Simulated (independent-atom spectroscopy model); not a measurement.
Model calculation of the angle-resolved photoelectron peak ratio of a uniform film on a substrate, with effective attenuation lengths from TPP-2M inelastic mean free paths (nominal band gaps) corrected for elastic scattering by the single-scattering albedo, Dirac-Hartree-Slater cross sections, magic-angle geometry in the dipole approximation. Angles are from the surface normal. Film Pd (11.26 g/cm³) on GaN (6.15 g/cm³), photon energy 9251.7 eV, peaks Pd 2p3/2 (film) and Ga 2s (substrate).

Attenuation lengths: 5.34 nm for the film peak in the film, 6.80 nm for the substrate peak in the film and 9.61 nm in the substrate.

Q: The model is R = R∞·[1 − exp(−d/(L_f cos θ))]/exp(−d/(L_s cos θ)), with L_f and L_s the lengths of the film and substrate peaks in the film, and R∞ = 3.055 the ratio of the two bulk signals. How thick is the film?

```
emission angle (°)  film/substrate ratio
                 0                  4.08
                10                  4.17
                20                  4.45
                30                  4.99
                40                  5.96
                45                  6.74
                50                  7.83
                55                  9.47
```

A: d = 5.2 nm. At normal emission 1 − exp(−d/L_f) = 0.622 and exp(−d/L_s) = 0.465, which gives R ≈ 4.08.
